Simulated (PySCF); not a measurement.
A molecule has these computed properties:

```
Quantity                                                                                         Result
-------------------------------------------------------------------------------------------  ----------
dipole moment (PBE/def2-TZVP, PySCF; gas phase, geometry r2SCAN-D4/def2-SVP)                     2.04 D
mean static polarisability (B3LYP/def2-TZVP, PySCF; gas phase, geometry r2SCAN-D4/def2-SVP)  66.6 bohr³
mean static polarisability (PBE/def2-TZVP, PySCF; gas phase, geometry r2SCAN-D4/def2-SVP)    68.0 bohr³
orbital gap (B3LYP/def2-TZVP, PySCF; gas phase, geometry r2SCAN-D4/def2-SVP)                    6.88 eV
orbital gap (PBE/def2-TZVP, PySCF; gas phase, geometry r2SCAN-D4/def2-SVP)                      5.10 eV
dipole moment (B3LYP/def2-TZVP, PySCF; gas phase, geometry r2SCAN-D4/def2-SVP)                   2.08 D
highest occupied level (PBE/def2-TZVP, PySCF; gas phase, geometry r2SCAN-D4/def2-SVP)          -6.20 eV
highest occupied level (B3LYP/def2-TZVP, PySCF; gas phase, geometry r2SCAN-D4/def2-SVP)        -7.22 eV
```

### Question
Identify it.
A) H2Br2FGeN (SMILES [NH2][Ge]([F])([Br])[Br])
B) HBr2ClGe (SMILES [Cl][GeH]([Br])[Br])
C) C4H7Br (SMILES CC1(Br)CC1)
D) C3H6Cl (SMILES C[C](C)Cl, multiplicity 2)

### Answer
C, C4H7Br (SMILES CC1(Br)CC1). The others differ: C3H6Cl (SMILES C[C](C)Cl, multiplicity 2) has mean static polarisability 51.8 bohr³ (PBE/def2-TZVP, PySCF; gas phase, geometry PBE0-D3(BJ)/def2-SVP) and dipole moment 1.59 D (PBE/def2-TZVP, PySCF; gas phase, geometry PBE0-D3(BJ)/def2-SVP); H2Br2FGeN (SMILES [NH2][Ge]([F])([Br])[Br]) has orbital gap 4.29 eV (PBE/def2-TZVP, PySCF; gas phase, geometry PBE-D3(BJ)/def2-SVP) and highest occupied level -7.12 eV (PBE/def2-TZVP, PySCF; gas phase, geometry PBE-D3(BJ)/def2-SVP); HBr2ClGe (SMILES [Cl][GeH]([Br])[Br]) has dipole moment 1.22 D (PBE/def2-TZVP, PySCF; gas phase, geometry B3LYP-D3(BJ)/def2-SVP) and mean static polarisability 83.1 bohr³ (PBE/def2-TZVP, PySCF; gas phase, geometry B3LYP-D3(BJ)/def2-SVP).
